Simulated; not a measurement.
Input and command of a calculation (plane waves; scalar-relativistic PAW potentials unless the input names others):

```yaml
crystal:
  lattice:
    - [5.208536749, 0.0, 0.0]
    - [-2.6042683745, 4.5107251411, 0.0]
    - [0.0, 0.0, 4.3288499936]
  atoms:
    - { symbol: Ta, position: [0.6666666667, 0.3333333333, 0.25] }
    - { symbol: Ta, position: [0.3333333333, 0.6666666667, 0.75] }
    - { symbol: Mn, position: [0.3127460287, 0.1563730144, 0.75], spin: 1.73 }
    - { symbol: Mn, position: [0.8436269856, 0.1563730144, 0.75], spin: 1.73 }
    - { symbol: Mn, position: [0.8436269856, 0.6872539713, 0.75], spin: 1.73 }
    - { symbol: Mn, position: [0.6872539713, 0.8436269856, 0.25], spin: 1.73 }
    - { symbol: Mn, position: [0.1563730144, 0.8436269856, 0.25], spin: 1.73 }
    - { symbol: Mn, position: [0.1563730144, 0.3127460287, 0.25], spin: 1.73 }
basis:
  ecutwfc: 420
kpoints:
  mp_grid: { grid: [12, 12, 8] }
hamiltonian:
  xc: pbesol
  hubbard: { sites: [{ species: Ta, l: f, u_eff: 30.0 }] }
scf:
  occupations: { method: gaussian, width: 0.1 }
  max_iter: 100
output:
  forces: true
  eigenvalues: true
  stress: true
magnetization:
  spin_polarized: true
```

```bash
dft run input.yaml --threads 2 --pin off --max-ram 5120MiB --backend cpu --events-out ev --progress --plain --runs-dir out
```

Problem. What is wrong with this input?

Solution. The program refuses it, because of a U on a shell that isn't there (hamiltonian.hubbard: not typed → {"sites": [{"species": "Ta", "l": "f", "u_eff": 30.0}]}). Without that key it is accepted.

Abridged log:
```
Error: inconsistent input (hamiltonian.hubbard.sites[].l, hamiltonian.hubbard.sites[].shell): hamiltonian.hubbard: the Ta pseudopotential carries no l=3 pseudo-atomic shell — pick an l its table provides
```

Cost: 1 run of about 0.0057 core-minutes, on AMD EPYC 7R43 (Zen 3) (shared hosts).